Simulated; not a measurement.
## Two inputs for CdSe with an Se vacancy

Cell: a supercell of CdSe (wurtzite type, P6_3mc) built from a structure deposited in the COD (the entry's cell lengths or inner coordinates differ somewhat from later room-temperature determinations), with all atoms left at the host's positions.

```
CELL_PARAMETERS angstrom
12.90000 0.00000 0.00000
-4.30000 7.44782 0.00000
0.00000 0.00000 14.04000
ATOMIC_POSITIONS crystal
Cd 0.11111 0.33333 0.00000
Cd 0.11111 0.33333 0.50000
Cd 0.11111 0.83333 0.00000
Cd 0.11111 0.83333 0.50000
Cd 0.44444 0.33333 0.00000
Cd 0.44444 0.33333 0.50000
Cd 0.44444 0.83333 0.00000
Cd 0.44444 0.83333 0.50000
Cd 0.77778 0.33333 0.00000
Cd 0.77778 0.33333 0.50000
Cd 0.77778 0.83333 0.00000
Cd 0.77778 0.83333 0.50000
Cd 0.22222 0.16667 0.25000
Cd 0.22222 0.16667 0.75000
Cd 0.22222 0.66667 0.25000
Cd 0.22222 0.66667 0.75000
Cd 0.55556 0.16667 0.25000
Cd 0.55556 0.16667 0.75000
Cd 0.55556 0.66667 0.25000
Cd 0.55556 0.66667 0.75000
Cd 0.88889 0.16667 0.25000
Cd 0.88889 0.16667 0.75000
Cd 0.88889 0.66667 0.25000
Cd 0.88889 0.66667 0.75000
Se 0.11111 0.33333 0.69250
Se 0.11111 0.83333 0.19250
Se 0.11111 0.83333 0.69250
Se 0.44444 0.33333 0.19250
Se 0.44444 0.33333 0.69250
Se 0.44444 0.83333 0.19250
Se 0.44444 0.83333 0.69250
Se 0.77778 0.33333 0.19250
Se 0.77778 0.33333 0.69250
Se 0.77778 0.83333 0.19250
Se 0.77778 0.83333 0.69250
Se 0.22222 0.16667 0.44250
Se 0.22222 0.16667 0.94250
Se 0.22222 0.66667 0.44250
Se 0.22222 0.66667 0.94250
Se 0.55556 0.16667 0.44250
Se 0.55556 0.16667 0.94250
Se 0.55556 0.66667 0.44250
Se 0.55556 0.66667 0.94250
Se 0.88889 0.16667 0.44250
Se 0.88889 0.16667 0.94250
Se 0.88889 0.66667 0.44250
Se 0.88889 0.66667 0.94250
```

Sites (sets of like atoms) are named by element and the number of their first atom in this list.

Reference run. Computed with an electronic-structure code: DFT, PBE, plane waves and PAW, scalar-relativistic, 420 eV cutoff, Γ-centred 2×3×2 k-points, Fermi–Dirac smearing 0.01 eV, cell charge +2.

**Question.** The input is changed as follows: `scf.initial_density.chi_scale`: not typed → 0.3; `kpoints.mp_grid.grid`: [2, 3, 2] → [2, 2, 2]; `crystal.symmetry`: not typed → {detect: false}. What happens to V_zz (10²¹ V/m²) and η?

**Answer.** 

```tsv
site	atom	V_zz reference	η reference	V_zz changed	η changed
Cd10	10	2.36	0.62	2.49	0.50
Cd15	15	19.27	0.16	19.00	0.16
Cd21	21	19.78	0.17	19.56	0.19
Cd22	22	4.74	0.03	4.64	0.09
Se25	25	0.68	0.56	-0.59	0.06
Se27	27	-0.97	0.24	0.53	0.80
Se28	28	10.43	0.54	10.36	0.43
Se30	30	10.40	0.45	10.29	0.35
Se32	32	10.01	0.57	9.87	0.48
Se34	34	9.67	0.50	9.43	0.43
Se36	36	8.99	0.12	8.65	0.02
Se40	40	-0.60	0.86	0.83	0.13
Se41	41	-2.14	0.16	-1.85	0.56
Se42	42	-0.90	0.39	0.90	0.70
Se43	43	-2.11	0.13	-1.84	0.55
Se45	45	8.64	0.19	8.64	0.10
Se46	46	-0.83	0.18	0.80	0.68
Se47	47	-1.97	0.10	-1.71	0.58
```

The largest change of V_zz along a kept axis is on Se36, from 8.99 to 8.65. The whole tensor moves most on Se28, by 0.72 along its most changed direction. In per cent, |V_zz| changes by -2 to +5 on Cd, -14 to 0 on Se (all sites that start above 2). Where |V_zz| stays above 0.1 and the axes keep their order, η moves most on Se47, from 0.10 to 0.58. On Se27, Se42, Se46, Se25, Se40, Se35, Se33, Se29 (not all in the table) the largest principal value lies along another axis in the second run, so the two V_zz can't be compared directly. The table leaves out 29 of the 47 sites, with |V_zz| up to 21.17; their tensors move by 0.60 at most along any direction. The statements above cover all sites. SCF iterations: 12 and 15. In the changed run the k-mesh is coarser than the standard one, so its values aren't converged ones.

On the reference run: The run isn't spin-polarised, and a state with spin may lie lower. The defect repeats with the cell of 47 atoms, so it feels its images: sites between two images don't show the values beside a lone defect, and zeros or small values of η there can come from the images' arrangement. Cd and Se carry a gradient in the pure host already, so the values there aren't the defect's effect alone. A uniform background compensates the cell's charge. The defect cell has no gap above 0.1 eV on its mesh, so the values can hang on the smearing and the k-mesh. Without spin–orbit coupling (the program notes it for Cd) the gradients can shift by some per cent, and by up to a factor of two, as the program warns. The neighbours have not yet relaxed around the defect (largest force 0.88 eV/Å), so a real crystal will differ.

Of two timed runs behind this (inputs of 47 atoms), the shorter needed 4.8 min of wall time and the longer 6.3 min, on 4 threads of Arm Neoverse V2. Launch command: `dft run input.yaml --threads 4 --pin off --max-ram 10240MiB --backend cpu --events-out ev --progress --plain --runs-dir out`. The machines were shared, and the program was a development build.
